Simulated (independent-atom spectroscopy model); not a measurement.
## X-ray reflectivity of Nb₂O₅ / SiC

Simulated: specular X-ray reflectivity by Parratt recursion with Névot-Croce roughness and Henke factors; no beam divergence or background; θ is the grazing angle of incidence, not 2θ. Photon energy 8047.8 eV; layers from the top.

```csv
layer,density (g/cm³),thickness (nm),roughness of its top (nm)
Nb₂O₅,4.27,7.37,0.96
SiC,3.21,substrate,0.5
```

| θ (°) | log₁₀ R |
| --- | --- |
| 0.1 | -0.01 |
| 0.15 | -0.02 |
| 0.2 | -0.04 |
| 0.25 | -0.08 |
| 0.3 | -0.71 |
| 0.35 | -1.08 |
| 0.4 | -1.41 |
| 0.45 | -1.73 |
| 0.5 | -2.06 |
| 0.55 | -2.40 |
| 0.6 | -2.75 |
| 0.65 | -3.06 |
| 0.7 | -3.27 |
| 0.75 | -3.36 |
| 0.8 | -3.41 |
| 0.85 | -3.47 |
| 0.9 | -3.56 |
| 0.95 | -3.69 |
| 1 | -3.87 |
| 1.05 | -4.10 |
| 1.1 | -4.40 |
| 1.15 | -4.76 |
| 1.2 | -5.21 |
| 1.25 | -5.56 |
| 1.3 | -5.53 |
| 1.35 | -5.38 |
| 1.4 | -5.29 |
| 1.45 | -5.29 |
| 1.5 | -5.36 |
| 1.55 | -5.48 |
| 1.6 | -5.67 |
| 1.65 | -5.93 |
| 1.7 | -6.27 |
| 1.75 | -6.74 |
| 1.8 | -7.30 |
| 1.85 | -7.36 |
| 1.9 | -7.06 |
| 1.95 | -6.89 |
| 2 | -6.82 |
| 2.05 | -6.84 |
| 2.1 | -6.90 |
| 2.15 | -7.02 |
| 2.2 | -7.16 |
| 2.25 | -7.33 |
| 2.3 | -7.50 |
| 2.35 | -7.65 |
| 2.4 | -7.75 |
| 2.45 | -7.83 |
| 2.5 | -7.88 |
| 2.55 | -7.93 |
| 2.6 | -8.00 |
| 2.65 | -8.07 |
| 2.7 | -8.16 |
| 2.75 | -8.26 |
| 2.8 | -8.36 |
| 2.85 | -8.47 |
| 2.9 | -8.57 |
| 2.95 | -8.67 |
| 3 | -8.76 |
| 3.05 | -8.86 |

The reflectivity stays below one half from 0.3° on. Away from its ends the grid shows 2 minima deeper than 0.02 in log₁₀ R, and log₁₀ R is -8.9 at 3.05°.
